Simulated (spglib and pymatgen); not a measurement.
```cif
data_B4Fe4
_chemical_formula_sum 'Fe4 B4'
_space_group_name_H-M_alt 'Cmcm'
_space_group_IT_number 63
_space_group_name_Hall '-C 2c 2'
_cell_length_a 2.90490
_cell_length_b 7.58379
_cell_length_c 2.92077
_cell_angle_alpha 90.000
_cell_angle_beta 90.000
_cell_angle_gamma 90.000
loop_
_atom_site_label
_atom_site_type_symbol
_atom_site_symmetry_multiplicity
_atom_site_Wyckoff_symbol
_atom_site_fract_x
_atom_site_fract_y
_atom_site_fract_z
_atom_site_occupancy
Fe1 Fe 4 c 0.00000 0.14577 0.75000 1
B1 B 4 c 0.00000 0.56661 0.25000 1
```

Decompose the zone-centre vibrations into irreducible representations and say which are IR or Raman active.

Point group mmm, 4 atoms in the primitive cell, 12 modes. Γ = 2Ag + 2B1g + 2B3g + 2B1u + 2B2u + 2B3u. Acoustic: B1u + B2u + B3u. IR active: B1u + B2u + B3u. Raman active: 2Ag + 2B1g + 2B3g. Silent: none. (Labels as in phonopy's character tables, standard setting.)

Coordinates from mp-1007881 of the Materials Project (computed, not measured). Worked out with spglib and pymatgen to 0.01 Å.
